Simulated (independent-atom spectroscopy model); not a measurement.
# X-ray fluorescence of Mg₂Tl

Material: Mg₂Tl, density 6.066 g/cm³ (from a DFT-relaxed cell). Calculated with the Sherman equation for a thick sample under monochromatic light: primary fluorescence only, ideal detector. Only a fixed set of main lines is modelled (Kα, Kβ; from Sc Lℓ, Lη, Lα, Lβ1-4,6,15, Lγ1-3; from Gd Mα and Mβ, which are rough), and Siegbahn partners within 80 eV are merged at their weighted mean. Lines under 1 keV or 0.3 % are left out.

Conditions: 20.216 keV photons, incidence 30°, take-off 60° from the surface.

```csv
energy (keV),assignment,relative intensity,depth (μm)
2.270,"Tl Mα1,2",3.1,1.3
2.362,Tl Mβ,1.9,1.4
8.953,Tl Lℓ,4.8,5.6
10.172,Tl Lα2,11.2,6.6
10.268,Tl Lα1,100.0,6.7
10.994,Tl Lη,1.9,7.2
11.812,Tl Lβ6,1.7,7.8
11.931,Tl Lβ4,7.1,7.8
12.213,Tl Lβ1,75.8,8.0
12.269,"Tl Lβ2,15",25.4,8.0
12.390,Tl Lβ3,8.2,8.1
14.291,Tl Lγ1,12.7,6.6
14.625,Tl Lγ2,1.6,6.8
14.738,Tl Lγ3,1.7,5.9
```

The depth is the 1/e sampling depth of each line in this geometry.

No peak is listed for Mg: its lines are not excited, lie outside the range or fall under the cut.
